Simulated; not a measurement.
TiO2 (rutile, P4_2/mnm) under volume change, DFT-PBE with PAW potentials, shape and atoms relaxed at each volume.

```tsv
V (Å³/atom)	E − E(relaxed) (meV/atom)	P (GPa)	gap on the k-mesh (eV)
9.692	66.4	24.36	1.96
10.011	27.7	14.77	1.91
10.331	6.5	6.72	1.88
10.650	0.0	0.01	1.86
10.970	5.6	-5.48	1.86
11.289	21.1	-9.89	1.88
11.609	44.4	-13.30	1.93
```

Question: What does a third-order Birch–Murnaghan fit give for V₀, B₀ and B′?

Answer: V₀ = 10.65 Å³/atom, B₀ = 199 GPa, B′ = 5.6.

The PBE relaxation kept the symmetry of its start. The run is not spin-polarised.

Potentials: the later of the program's two PAW sets.
